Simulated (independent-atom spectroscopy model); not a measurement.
## Neutron scattering length density of Be₂Mo

Material: Be₂Mo, density 6.078 g/cm³ (from a DFT-relaxed cell). Calculated from tabulated bound coherent scattering lengths (real part) and cross sections, with absorption scaled as 1/v; nuclear scattering only.

Wavelength 6 Å.

- Scattering length density: 7.16 × 10⁻⁶ Å⁻²
- Critical q: 0.0190 Å⁻¹
- Absorption coefficient: 0.267 cm⁻¹
- Incoherent coefficient: 0.00140 cm⁻¹
- N × coherent cross section (no crystal structure): 0.672 cm⁻¹
- 1/e length, absorption and incoherent: 37.2 mm
- X-ray scattering length density at Cu Kα (rₑNΣf₁, Henke): 45.2 × 10⁻⁶ Å⁻²
